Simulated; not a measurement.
CaMgAsO4F:
Space group C2/c (No. 15); a = 6.698 Å, b = 8.944 Å, c = 7.066 Å, α = γ = 90.00°, β = 113.42°

```
atom  site  symmetry       x       y       z
----  ----  --------  ------  ------  ------
Ca      4e         2  0.0000  0.3322  0.2500
Mg      4a        -1  0.0000  0.0000  0.0000
As      4e         2  0.0000  0.6787  0.2500
O       8f         1  0.3210  0.0620  0.0769
O       8f         1  0.1133  0.2152  0.6203
F       4e         2  0.0000  0.0818  0.2500
```
(The calculation used a cell of 16 atoms; values per cell refer to that cell.)

Relaxed at zero pressure with plane-wave PAW r²SCAN.

Question: The volume is lowered by 6 % and shape and atoms relax at that volume. What pressure results, and how do the axes share the change?

Answer: 6.5 GPa; a -2.2 %, b -1.3 %, c -2.8 %; the energy rises by 14 meV/atom.

Question: The gap sampled on the k-mesh is 5.11 eV before. And after?

Answer: 5.42 eV.

Question: Give the new structure.

Answer: 
Space group C2/c (No. 15); a = 6.552 Å, b = 8.830 Å, c = 6.869 Å, α = γ = 90.00°, β = 113.25°

| atom | site | symmetry | x | y | z |
|---|---|---|---|---|---|
| Ca | 4e | 2 | 0.0000 | 0.3354 | 0.2500 |
| Mg | 4a | -1 | 0.0000 | 0.0000 | 0.0000 |
| As | 4e | 2 | 0.0000 | 0.6804 | 0.2500 |
| O | 8f | 1 | 0.3213 | 0.0641 | 0.0675 |
| O | 8f | 1 | 0.1178 | 0.2131 | 0.6198 |
| F | 4e | 2 | 0.0000 | 0.0843 | 0.2500 |

The phase is kept; no other phase was compared at this pressure.

The workflow started from a Materials Project entry (that database holds measured and hypothetical structures alike); the Crystallography Open Database files this formula in space group No. 15, but the cells were not matched. Whether it is the stable phase at ambient conditions was not checked. The r²SCAN relaxation kept the symmetry of its start; whether a distortion lowers the energy is not shown. Spin–orbit coupling is left out wherever it is not named.

Potentials: the later of the program's two PAW sets.
